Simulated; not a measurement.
Relaxed candidate structures of ZrS$_{3}$:

**A**
```
CELL_PARAMETERS angstrom
      7.37722     0.00000     0.00000
     -3.68861     6.38886     0.00000
      0.00000     0.00000     5.24922
ATOMIC_POSITIONS crystal
  S  0.50000 0.00000 0.00000
  S  0.50000 0.50000 0.50000
  S  0.00000 0.50000 0.00000
  S  0.50000 0.00000 0.50000
  S  0.50000 0.50000 0.00000
  S  0.00000 0.50000 0.50000
  Zr 0.33333 0.66667 0.25000
  Zr 0.66667 0.33333 0.75000
```
Spin order: non-magnetic.

**B**
```
CELL_PARAMETERS angstrom
      4.47922     0.00000     0.00000
      0.00000     4.47922     0.00000
      0.00000     0.00000     3.34284
ATOMIC_POSITIONS crystal
  S  0.50000 0.50000 0.00000
  S  0.00000 0.50000 0.50000
  S  0.50000 0.00000 0.50000
  Zr 0.00000 0.00000 0.00000
```
Spin order: non-magnetic.

**C**
```cif
data_S6Zr2
_chemical_formula_sum 'S6 Zr2'
_space_group_name_H-M_alt 'P 1'
_space_group_IT_number 1
_cell_length_a 7.00663
_cell_length_b 7.00663
_cell_length_c 7.00663
_cell_angle_alpha 67.840
_cell_angle_beta 67.840
_cell_angle_gamma 67.840
loop_
_space_group_symop_operation_xyz
  'x, y, z'
loop_
_atom_site_label
_atom_site_type_symbol
_atom_site_fract_x
_atom_site_fract_y
_atom_site_fract_z
_atom_site_occupancy
S1 S 0.36499 0.36499 0.36499 1
S2 S 0.63501 0.63501 0.63501 1
S3 S 0.00000 0.00000 0.50000 1
S4 S 0.50000 0.00000 0.00000 1
S5 S 0.00000 0.50000 0.00000 1
S6 S 0.50000 0.50000 0.50000 1
Zr1 Zr 0.21614 0.21614 0.21614 1
Zr2 Zr 0.78386 0.78386 0.78386 1
```
Spin order: ferromagnetic.

**D**
```
CELL_PARAMETERS angstrom
      3.29555    -5.41149     0.00000
      3.29555     5.41149     0.00000
     -0.26331     0.00000     5.07324
ATOMIC_POSITIONS crystal
  Zr 0.83859 0.16142 0.00000
  Zr 0.16142 0.83859 0.00000
  S  0.24355 0.24355 0.13069
  S  0.75645 0.75645 0.86931
  S  0.90448 0.52310 0.33996
  S  0.47690 0.09552 0.66004
  S  0.09552 0.47690 0.66004
  S  0.52310 0.90448 0.33996
```
Spin order: non-magnetic.

**E**
```xyz
8
Lattice="3.3045 1.9079 3.8079 -3.3045 1.9079 3.8079 0.0000 -3.8157 3.8079" Properties=species:S:1:pos:R:3 pbc="T T T"
Zr     0.0000     0.0000     2.8559
Zr     0.0000     0.0000     8.5677
S     -2.0079     0.3378     4.7598
S      0.7114    -1.9079     4.7598
S      1.2966     1.5700     4.7598
S      2.0079    -0.3378     6.6637
S     -0.7114     1.9079     6.6637
S     -1.2966    -1.5700     6.6637
```
Spin order: non-magnetic.

**F**
```
CELL_PARAMETERS angstrom
      5.18483     0.00000     0.00000
      0.00000     3.64955     0.00000
     -1.19135     0.00000     9.17064
ATOMIC_POSITIONS crystal
  Zr 0.71540 0.75000 0.34923
  Zr 0.28460 0.25000 0.65077
  S  0.76218 0.25000 0.55275
  S  0.23782 0.75000 0.44725
  S  0.12535 0.75000 0.82230
  S  0.47615 0.25000 0.17835
  S  0.87465 0.25000 0.17770
  S  0.52385 0.75000 0.82165
```
Spin order: non-magnetic.

Put the candidates in order of energy per atom, lowest first, for r2SCAN (plane waves to 500 eV, PAW, scalar-relativistic).

F (reference, the lowest of the structures calculated here), D (+265 meV/atom), A (+0.50 eV/atom), E (+0.54 eV/atom), C (+722 meV/atom), B (+1.13 eV/atom)

Which candidates are metallic at this level, and what gaps do the others have?

No gap: A, B, E. C: 0.34 eV; its edges lie in opposite spin channels (no spin-orbit coupling); D: 1.00 eV (no spin-orbit coupling); F: 1.49 eV (no spin-orbit coupling).

 1 generated cell of layers, chains or molecules, poorly bound without dispersion, is left out. Each run could gain symmetry but not lose that of its start, so entries can be saddle points. F has the monoclinic chain structure (P2_1/m) in which ZrS$_{3}$ is known; A to E are hypothetical cells, placed on structure types or drawn at random. Each structure is listed in the lowest spin state found for it. Energies are at zero temperature and pressure, without zero-point motion. The runs use different k-meshes, so differences are rounded accordingly. Spin states reached: non-magnetic, ferromagnetic; non-magnetic ones ran without spin or lost their moments; spin orders were not searched systematically. No dispersion correction is included, so spacings between layers, chains or molecules are soft and tend to come out too large.
